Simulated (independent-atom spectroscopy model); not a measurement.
Simulated ion backscattering from a thin film (Rutherford cross sections with L'Ecuyer screening, mean atomic weights, no energy loss or resonances); ideal resolution, and atoms about as light as the ion give no peak. Conditions: 1.5 MeV ⁴He ions, scattering angle 170°.

Q: Which composition gives this spectrum?

```
energy (keV)  relative intensity
        1176               100.0
        1251                14.6
```

In this model the signal per atom, relative to the largest, is 0.623 for the peak at 1176, 1.00 for the peak at 1251.

A. SrZn₁₁
B. Sr₂Zn₁₁
C. SrZn₂
D. SrZn₅

A: A. Assignments: 1176 Zn, 1251 Sr. Intensity over signal per atom gives Zn 100.0/0.623 ≈ 160, Sr 14.6/1.00 ≈ 15, in the ratio 11 : 1.
